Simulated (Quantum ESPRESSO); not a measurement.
## Electric field gradients in NaTaO₃

```
CELL_PARAMETERS angstrom
      5.52000     0.00000     0.00000
      0.00000     7.77471     0.00000
      0.00000     0.00000     5.45389
ATOMIC_POSITIONS crystal
  Na 0.97517 0.75000 0.99508
  Na 0.02483 0.25000 0.00492
  Na 0.52483 0.25000 0.49508
  Na 0.47517 0.75000 0.50492
  Ta 0.00000 0.50000 0.50000
  Ta 0.50000 0.50000 0.00000
  Ta 0.50000 0.00000 0.00000
  Ta 0.00000 0.00000 0.50000
  O  0.78915 0.46391 0.20972
  O  0.21085 0.53609 0.79028
  O  0.71085 0.53609 0.70972
  O  0.28915 0.46391 0.29028
  O  0.28915 0.03609 0.29028
  O  0.71085 0.96391 0.70972
  O  0.21085 0.96391 0.79028
  O  0.78915 0.03609 0.20972
  O  0.51471 0.75000 0.07064
  O  0.48529 0.25000 0.92936
  O  0.98529 0.25000 0.57064
  O  0.01471 0.75000 0.42936
```
Geometry: a computed entry of the Materials Project; it was not checked against measured cells. It is NaTaO3 in Pnma; whether this form has been observed was not checked. Stability against distortions was not tested. The run has no spin polarisation.

Convention: |Vzz| is the largest principal value, η_Q = (Vxx − Vyy)/Vzz, |C_Q| = |eQVzz/h|. Cores are frozen. Against all-electron runs on small test molecules, this scheme's |Vzz| missed by −2 to +6 % on O. Na, Ta had no test against all-electron runs. Spin–orbit coupling is left out, a limit on Ta.

Quadrupole moments taken as inputs (sizes, barn, from the tables of PySCF and pymatgen): ²³Na 0.104, ¹⁸¹Ta 3.17, ¹⁷O 0.0256.

Task: What do the calculations give at each independent site (field gradients by a PBE PAW density (pw.x of a modified build of Quantum ESPRESSO, JTH datasets) with the all-electron reconstruction of Petrilli and co-workers, 30 Ha, k-mesh 4×3×4 through Γ)?

Result: 
```
site                                 site symmetry  Vzz (a.u.)   η_Q  ∣C_Q∣ (MHz)
-----------------------------------  -------------  ----------  ----  -----------
Na (atoms 1, 2, 3, 4)                            m      -0.063  0.89  1.55 (²³Na)
Ta (atoms 5, 6, 7, 8)                           -1       0.172  0.46  128 (¹⁸¹Ta)
O1 (atoms 9, 10, 11, 12, 13, 14, …)              1       0.146  0.38   0.88 (¹⁷O)
O2 (atoms 17, 18, 19, 20)                        m       0.145  0.28   0.87 (¹⁷O)
```
